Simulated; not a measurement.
Te2Pd:
```cif
data_PdTe2
_chemical_formula_sum 'Te2 Pd1'
_space_group_name_H-M_alt 'P-3m1'
_space_group_IT_number 164
_space_group_name_Hall '-P 3 2"'
_cell_length_a 4.10365
_cell_length_b 4.10365
_cell_length_c 5.20170
_cell_angle_alpha 90.000
_cell_angle_beta 90.000
_cell_angle_gamma 120.000
loop_
_atom_site_label
_atom_site_type_symbol
_atom_site_symmetry_multiplicity
_atom_site_Wyckoff_symbol
_atom_site_fract_x
_atom_site_fract_y
_atom_site_fract_z
_atom_site_occupancy
Te1 Te 2 d 0.33333 0.66667 0.26273 1
Pd1 Pd 1 a 0.00000 0.00000 0.00000 1
```

Relaxed with PBE.

Problem. Which orbitals make up the states near the Fermi level in PBE (plane waves, PAW)?

Solution. Within 0.5 eV of the Fermi level: Te 5p 72 %, Pd 4d 20 %. Projections are on Löwdin-orthogonalised atomic valence shells; empty p or d shells of many metals are not among them.

Problem. Tabulate the density of states.

Solution. States/eV per cell of 3 atoms, in 0.25 eV bins, energy from the Fermi level.

| E (eV) | total | Te 5p | Pd 4d | Te 5s |
|---|---|---|---|---|
| -7.85 | 0.00 | 0.00 | 0.00 | 0.00 |
| -7.60 | 0.00 | 0.00 | 0.00 | 0.00 |
| -7.35 | 0.00 | 0.00 | 0.00 | 0.00 |
| -7.10 | 0.00 | 0.00 | 0.00 | 0.00 |
| -6.85 | 0.00 | 0.00 | 0.00 | 0.00 |
| -6.60 | 0.00 | 0.00 | 0.00 | 0.00 |
| -6.35 | 0.00 | 0.00 | 0.00 | 0.00 |
| -6.10 | 0.03 | 0.02 | 0.01 | 0.00 |
| -5.85 | 0.66 | 0.50 | 0.14 | 0.01 |
| -5.60 | 1.70 | 1.23 | 0.41 | 0.02 |
| -5.35 | 4.38 | 3.03 | 1.24 | 0.04 |
| -5.10 | 2.93 | 1.96 | 0.90 | 0.04 |
| -4.85 | 2.37 | 1.22 | 1.10 | 0.03 |
| -4.60 | 4.95 | 1.86 | 3.01 | 0.04 |
| -4.35 | 4.54 | 1.90 | 2.50 | 0.09 |
| -4.10 | 2.44 | 0.99 | 1.31 | 0.11 |
| -3.85 | 2.75 | 0.96 | 1.66 | 0.09 |
| -3.60 | 5.34 | 1.46 | 3.62 | 0.18 |
| -3.35 | 6.91 | 1.26 | 5.46 | 0.12 |
| -3.10 | 2.59 | 0.31 | 2.23 | 0.02 |
| -2.85 | 5.87 | 1.22 | 4.48 | 0.05 |
| -2.60 | 3.75 | 1.51 | 2.10 | 0.06 |
| -2.35 | 3.50 | 1.67 | 1.70 | 0.05 |
| -2.10 | 2.94 | 1.66 | 1.15 | 0.06 |
| -1.85 | 2.54 | 1.63 | 0.78 | 0.06 |
| -1.60 | 2.30 | 1.57 | 0.59 | 0.07 |
| -1.35 | 2.39 | 1.75 | 0.49 | 0.08 |
| -1.10 | 1.89 | 1.45 | 0.33 | 0.05 |
| -0.85 | 1.65 | 1.32 | 0.23 | 0.04 |
| -0.60 | 1.34 | 1.07 | 0.18 | 0.04 |
| -0.35 | 1.13 | 0.84 | 0.20 | 0.04 |
| -0.10 | 1.13 | 0.80 | 0.24 | 0.05 |
| 0.15 | 1.79 | 1.26 | 0.38 | 0.07 |
| 0.40 | 2.00 | 1.41 | 0.43 | 0.06 |
| 0.65 | 1.64 | 1.17 | 0.34 | 0.05 |
| 0.90 | 1.62 | 1.21 | 0.31 | 0.04 |
| 1.15 | 1.83 | 1.39 | 0.32 | 0.03 |
| 1.40 | 2.21 | 1.72 | 0.37 | 0.03 |
| 1.65 | 2.17 | 1.73 | 0.34 | 0.02 |
| 1.90 | 1.83 | 1.50 | 0.26 | 0.01 |
| 2.15 | 0.84 | 0.70 | 0.12 | 0.00 |
| 2.40 | 0.04 | 0.04 | 0.01 | 0.00 |
| 2.65 | 0.00 | 0.00 | 0.00 | 0.00 |
| 2.90 | 0.00 | 0.00 | 0.00 | 0.00 |
| 3.15 | 0.00 | 0.00 | 0.00 | 0.00 |
| 3.40 | 0.04 | 0.00 | 0.00 | 0.00 |
| 3.65 | 0.06 | 0.00 | 0.00 | 0.00 |
| 3.90 | 0.29 | 0.01 | 0.00 | 0.00 |
| 4.15 | 1.62 | 0.10 | 0.02 | 0.00 |
| 4.40 | 1.68 | 0.09 | 0.01 | 0.00 |
| 4.65 | 1.72 | 0.09 | 0.01 | 0.00 |

The workflow started from a Materials Project entry (that database holds measured and hypothetical structures alike); the Crystallography Open Database files this formula in space group No. 164, but the cells were not matched. Its standing as an ambient phase is unchecked. The cell was relaxed with PBE under the symmetry of its start; whether a distortion lowers the energy is not shown. The run is not spin-polarised. Spin–orbit coupling is left out wherever it is not named.

Potentials: the later of the program's two PAW sets.
